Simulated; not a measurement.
**Is this AlB2N3 stable against decomposition?**

Method: DFT PBE, scalar-relativistic, plane waves, PAW. All cells share a 420 eV cutoff and Γ-centred k meshes spaced at most about 0.3 Å⁻¹ (2π included). No spin polarisation.

The zero of energy is the elements' standard structures at the same level (N₂ as a molecule); no fitted shifts are applied.

Temperature and zero-point effects are left out. Weakly bound directions are ill-defined at this level, which has no dispersion term (AlB2N3 P1, BN P6_3/mmc).

The competitors are the elements and 6 reference phases of this chemical system (from databases or known types, among them AlBN2, AlN, B13N2, BN), relaxed at the same level; other known phases may be missing.

The candidate was reached from: a relaxed cell, shaken at random and relaxed again.

```yaml
crystal:
  lattice:
    - [4.65462, 0.00000, 0.00000]
    - [-2.32714, 4.03123, 0.00000]
    - [-0.37783, -1.89109, 7.26805]
  atoms:
    - { symbol: Al, position: [0.14021, 0.14560, 0.88254] }
    - { symbol: Al, position: [0.55641, 0.02106, 0.61745] }
    - { symbol: B, position: [0.18639, 0.32747, 0.54591] }
    - { symbol: B, position: [0.81539, 0.51943, 0.95396] }
    - { symbol: B, position: [0.47540, 0.83923, 0.95419] }
    - { symbol: B, position: [0.84609, 0.64716, 0.54596] }
    - { symbol: N, position: [0.53045, 0.56363, 0.96567] }
    - { symbol: N, position: [0.89364, 0.36027, 0.53347] }
    - { symbol: N, position: [0.51509, 0.60304, 0.53443] }
    - { symbol: N, position: [0.15179, 0.80630, 0.96643] }
    - { symbol: N, position: [0.74055, 0.15181, 0.89542] }
    - { symbol: N, position: [0.14840, 0.01479, 0.60457] }
```

Question: Is it stable, and against what?

Answer: Not stable. Its formation energy is -1.055 eV/atom. The lowest competing mixture at this composition is this:

| phase | space group | source | share of atoms | ΔE_f (eV/atom) |
| --- | --- | --- | --- | --- |
| AlN | P6_3mc (No. 186) | COD | 0.3333 | -1.368 |
| BN | P6_3/mmc (No. 194) | Materials Project | 0.6667 | -1.252 |

The mixture lies at -1.291 eV/atom, and the candidate lies 0.24 eV/atom above it. The candidate matches no cell in the subsets of the Crystallography Open Database and the Materials Project at hand. A phase this far over the hull is unlikely to be made.
